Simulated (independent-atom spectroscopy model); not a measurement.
**X-ray reflectivity of NbN / Cr / MgO**

Model calculation of the specular X-ray reflectivity by Parratt recursion with Névot-Croce roughness and Henke factors; no beam divergence or background; θ is the grazing angle of incidence, not 2θ. Photon energy 17479.3 eV; layers from the top.

| layer | density (g/cm³) | thickness (nm) | roughness of its top (nm) |
| --- | --- | --- | --- |
| NbN | 7.4 | 7.61 | 0.55 |
| Cr | 6.76 | 7.03 | 0.29 |
| MgO | 3.58 | substrate | 0.78 |

```
θ (°)  log₁₀ R
 0.08    -0.01
 0.11    -0.01
 0.14    -0.04
 0.17    -0.20
  0.2    -1.00
 0.23    -1.76
 0.26    -1.52
 0.29    -1.91
 0.32    -2.72
 0.35    -2.52
 0.38    -2.41
 0.41    -2.70
 0.44    -3.32
 0.47    -3.33
  0.5    -3.15
 0.53    -3.31
 0.56    -3.75
 0.59    -3.99
 0.62    -3.81
 0.65    -3.83
 0.68    -4.12
 0.71    -4.50
 0.74    -4.50
 0.77    -4.44
  0.8    -4.59
 0.83    -4.89
 0.86    -5.04
 0.89    -5.00
 0.92    -5.06
 0.95    -5.28
 0.98    -5.54
 1.01    -5.64
 1.04    -5.67
 1.07    -5.79
  1.1    -5.98
 1.13    -6.12
 1.16    -6.17
 1.19    -6.27
 1.22    -6.46
 1.25    -6.68
 1.28    -6.84
 1.31    -6.94
 1.34    -7.05
 1.37    -7.17
  1.4    -7.28
 1.43    -7.38
 1.46    -7.52
 1.49    -7.73
 1.52    -7.97
 1.55    -8.20
```

The reflectivity stays below one half from 0.2° on. Away from its ends the grid shows 6 minima deeper than 0.02 in log₁₀ R, and log₁₀ R is -8.2 at 1.55°.
